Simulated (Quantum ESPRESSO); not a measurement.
Field gradients of CaHClO from the PAW reconstruction of the field gradient on a scalar-relativistic PBE ground state (a modified build of Quantum ESPRESSO, JTH datasets). The input of pw.x:

```
&CONTROL
  calculation = 'scf'
  prefix = 'x'
  pseudo_dir = './pseudo'
  outdir = './out'
  tprnfor = .true.
/
&SYSTEM
  ibrav = 0
  nat = 8
  ntyp = 4
  ecutwfc = 60
  ecutrho = 240
  occupations = 'fixed'
  nbnd = 28
/
&ELECTRONS
  conv_thr = 1e-11
/
ATOMIC_SPECIES
Ca 40.078 Ca.GGA_PBE-JTH.UPF
H 1.008 H.GGA_PBE-JTH.UPF
Cl 35.450 Cl.GGA_PBE-JTH.UPF
O 15.999 O.GGA_PBE-JTH.UPF
CELL_PARAMETERS angstrom
    3.869840108868     0.000000000000     0.000000000000
   -1.934920054434     3.351379842863     0.000000000000
    0.000000000000     0.000000000000     9.809830000000
ATOMIC_POSITIONS crystal
Ca     0.333333000000     0.666667000000     0.000070000000
Ca     0.666666333333     0.333333666667     0.500070000000
H     -0.000000333333     0.000000333333     0.162862457372
H     -0.000000333333     0.000000333333     0.662862457372
Cl     0.333333000000     0.666667000000     0.316670000000
Cl     0.666666333333     0.333333666667     0.816670000000
O     -0.000000333333     0.000000333333     0.068120000000
O     -0.000000333333     0.000000333333     0.568120000000
K_POINTS automatic
7 7 3 0 0 0
```
The cell was made here from a computed Materials Project entry: H3 and its equivalents moved by 0.04 Å along (0.00, 0.00, -1.00), space group kept. The parent is CaHClO in P6₃mc; whether this form has been observed was not checked. Stability against distortions was not tested.

Vzz is the sum of three terms, each taken along its main axis: the smooth valence density, the ions (nucleus and frozen core) with the augmentation charges of all other spheres, and the all-electron minus smooth density in the atom's own sphere. The split hangs on the datasets.  Cores are frozen. Against all-electron runs on small test molecules, this scheme's |Vzz| missed by −3 to +1 % on H, −3 to −9 % on Cl, −2 to +6 % on O. Ca had no test against all-electron runs.

| site | smooth valence density | ions and other spheres | own sphere | Vzz (a.u.) |
|---|---|---|---|---|
| Ca (atoms 1, 2) | 0.132 | -0.128 | ___ | ___ |
| H (atoms 3, 4) | -1.432 | 2.018 | ___ | ___ |
| Cl (atoms 5, 6) | -0.089 | 0.101 | ___ | ___ |
| O (atoms 7, 8) | 0.112 | 0.168 | ___ | ___ |

Question: What belongs in the gaps?

Answer: 
- Ca (atoms 1, 2), own sphere: 0.394
- Ca (atoms 1, 2), Vzz (a.u.): 0.397
- H (atoms 3, 4), own sphere: -0.004
- H (atoms 3, 4), Vzz (a.u.): 0.582
- Cl (atoms 5, 6), own sphere: 0.187
- Cl (atoms 5, 6), Vzz (a.u.): 0.199
- O (atoms 7, 8), own sphere: 0.804
- O (atoms 7, 8), Vzz (a.u.): 1.084
